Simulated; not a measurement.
Values for one crystal, relaxed and computed with r²SCAN in a plane-wave PAW code; other levels are named.

```yaml
volume_per_atom: 13.60 Å³
band_gap: 2.33 eV (indirect)
Formation energy from the elements (no fitted shifts): -1.76 eV/atom
smallest_direct_gap_on_the_standard_path: 2.74 eV
Bulk modulus (Birch–Murnaghan fit): 161 GPa
conduction_band_minimum: at Γ
Electron effective mass with spin–orbit coupling: 0.23, 0.25, 0.25 mₑ (principal values)
```

Q: Which of these materials gives this?
A) CoO, nearly rock salt
B) HfSiO4, I4_1/amd (Hf on 4a, Si on 4b, O on 16h)
C) SnO2, anatase
D) CaO, zinc blende

A: C, SnO2, anatase

The first step of the workflow began from a Materials Project structure, measured or hypothetical; the Crystallography Open Database copy checked does not list it. It is not the phase usual at ambient conditions (space group No. 136). The r²SCAN relaxation kept the symmetry of its start; its stability against distortions is not shown here. The references are the lowest solids computed at this level, not always the standard phases (solids in place of the gases). Spin–orbit coupling is left out wherever it is not named.

Potentials: the later of the program's two PAW sets.
